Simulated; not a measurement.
TiAl in space group P-6m2 (No. 187; Ti on 1a, Al on 1d) under volume change, PBEsol (plane waves, PAW), shape and atoms relaxed at each volume.

| V (Å³/atom) | E − E(relaxed) (meV/atom) | P (GPa) |
|---|---|---|
| 14.768 | 52.2 | 12.31 |
| 15.255 | 22.1 | 7.62 |
| 15.742 | 5.2 | 3.54 |
| 16.229 | 0.0 | -0.01 |
| 16.716 | 4.8 | -3.09 |
| 17.203 | 18.4 | -5.78 |
| 17.690 | 39.6 | -8.11 |

Q: What does a third-order Birch–Murnaghan fit give for V₀, B₀ and B′?

A: V₀ = 16.23 Å³/atom, B₀ = 110 GPa, B′ = 3.6.

The first step of the workflow began from a Materials Project structure, measured or hypothetical; the Crystallography Open Database copy checked does not list it. With Ti and Al taken as one species the cell has the higher symmetry P6_3/mmc, so it may be an ordered model of a mixed-site phase. It is not the phase usual at ambient conditions (space group No. 123). Symmetry was held in the PBEsol relaxation; its stability against distortions is not shown here. No spin polarisation was allowed.

Potentials: the earlier of the program's two PAW sets. The files were generated under PBE; for other functionals the program regenerates the frozen cores, and for LDA and PBEsol the local potential too.
